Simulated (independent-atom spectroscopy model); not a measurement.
Simulated ion backscattering from a thin film (Rutherford cross sections with L'Ecuyer screening, mean atomic weights, no energy loss or resonances); ideal resolution, and atoms about as light as the ion give no peak. Conditions: 2 MeV ⁴He ions, scattering angle 170°.

**Question.** Which composition gives this spectrum?

```
energy (keV)  relative intensity
        1131                11.3
        1527                25.9
        1810               100.0
```

In this model the signal per atom, relative to the largest, is 0.0451 for the peak at 1131, 0.173 for the peak at 1527, 1.00 for the peak at 1810.

A. TbCoSi₂
B. TbCo₂Si₂
C. TbCoSi₃
D. Tb₂Co₃Si₅

**Answer.** D. Assignments: 1131 Si, 1527 Co, 1810 Tb. Intensity over signal per atom gives Si 11.3/0.0451 ≈ 250, Co 25.9/0.173 ≈ 150, Tb 100.0/1.00 ≈ 100, in the ratio 5 : 3 : 2.
